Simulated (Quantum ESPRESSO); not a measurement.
Field gradients of CsI from PBE PAW (JTH datasets; density from pw.x of a modified build of Quantum ESPRESSO, gradients reconstructed from it by a script), 20 Ha, k-mesh 4×3×4 through Γ:

```yaml
crystal:
  lattice:
    - [5.52542, 0.00000, 0.00000]
    - [0.00000, 7.83305, 0.00000]
    - [0.00000, 0.00000, 5.49137]
  atoms:
    - { symbol: Cs, position: [0.00000, 0.00000, 0.24182] }
    - { symbol: Cs, position: [0.50000, 0.50000, 0.75818] }
    - { symbol: I, position: [0.00000, 0.50000, 0.26235] }
    - { symbol: I, position: [0.50000, 0.00000, 0.73765] }
```
Geometry: a computed entry of the Materials Project; it was not checked against measured cells. It is CsI in Pmmn; whether this form has been observed was not checked. Stability against distortions was not tested.

Vzz is the sum of three terms, each taken along its main axis: the smooth valence density, the ions (nucleus and frozen core) with the augmentation charges of all other spheres, and the all-electron minus smooth density in the atom's own sphere. The split hangs on the datasets.  Cores are frozen. Cs had no test against all-electron runs. Spin–orbit coupling is left out, a limit on Cs.

```csv
site,smooth valence density,ions and other spheres,own sphere,Vzz (a.u.)
"Cs (atoms 1, 2)",0.002,-0.001,…,…
```

### Question
Complete the blanks.

### Answer

- Cs (atoms 1, 2), own sphere: 0.032
- Cs (atoms 1, 2), Vzz (a.u.): 0.032
